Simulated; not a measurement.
## ThAs: pressure against volume, fitted

```xyz
2
Lattice="0.0000 2.9860 2.9860 2.9860 0.0000 2.9860 2.9860 2.9860 0.0000" Properties=species:S:1:pos:R:3 pbc="T T T"
Th    0.0000    0.0000    0.0000
As    2.9860    2.9860    2.9860
```

Atom numbers follow the list: Th1, As2.

Conventional cell: a = 5.972 Å, b = 5.972 Å, c = 5.972 Å, α = 90.00°, β = 90.00°, γ = 90.00°. Th (atom 1) is surrounded by 6 As at 2.99 Å. As (atom 2) has 6 Th at 2.99 Å as nearest neighbours.

The cell is COD entry 9008741, as deposited and not checked against the literature; nothing was relaxed.

No spin–orbit coupling, which matters for the heavy atoms here.

Level of theory: DFT, PBE, all-electron LAPW, scalar-relativistic.


The cell is scaled evenly. Fractional coordinates are held (clamped ions).

| V (Å³/atom) | P (GPa) |
| --- | --- |
| 25.040 | 9.70 |
| 25.958 | 4.97 |
| 26.091 | 4.39 |
| 26.624 | 2.09 |
| 27.156 | 0.03 |
| 27.289 | -0.49 |
| 27.955 | -2.72 |
| 28.221 | -3.50 |

Question: Fit a third-order Birch–Murnaghan curve to the pressures.

Answer: P = (3B0/2)(y^(7/2) − y^(5/2))[1 + (3/4)(B0′ − 4)(y − 1)] with y = (V0/V)^(2/3) fits within 0.02 GPa for V0 = 27.160 Å³/atom, B0 = 99.8 GPa and B0′ = 4.39.

Question: Predict the pressure at the withheld volume, 25.293 Å³/atom.

Answer: There y = 1.0486, so the fit gives 8.31 GPa; the run gave 8.28 GPa.

Cost: 9 timed runs behind this (inputs of 2 atoms) took 19 to 56 s of wall time each (median 33 s), on one thread (processor not recorded). The program was a development build.
